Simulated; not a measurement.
CoW (rock salt, space group No. 225), r²SCAN (plane waves, PAW), all energies at zero smearing, with the estimated change up to a 700 eV cutoff added, with one set of potentials and settings (totals compare only within such a set). Cell of 2 atoms (1 Co, 1 W): -15526.781 eV.

| element | reference phase | E (eV/atom) |
|---|---|---|
| Co | Fm-3m, 1 atoms in the cell, spin-polarised | -5131.5584 |
| W | Im-3m, 1 atoms in the cell | -10397.2967 |

Formation energy per atom, worked out: (-15526.781 − 1×(-5131.5584) − 1×(-10397.2967))/2 = 1.037 eV/atom (100 kJ per mol of atoms), at 0 K, without zero-point energy or fitted corrections.

The start of the workflow was typed in or built on a structure type; neither database checked (COD, Materials Project) lists it. Its standing as an ambient phase is unchecked. The r²SCAN relaxation kept the symmetry of its start; whether a distortion lowers the energy is not shown. Spin order of the final state: ferromagnetic, the only order run, not a proven ground state. Its formation energy is positive at this level, so the cell may be metastable or incomplete. Other orbital occupations within this spin state were not tried. The references are the lowest solids computed at this level, not always the standard phases. Scalar-relativistic: spin–orbit coupling is off unless named, which matters more the heavier the elements.

Potentials: the later of the program's two PAW sets.
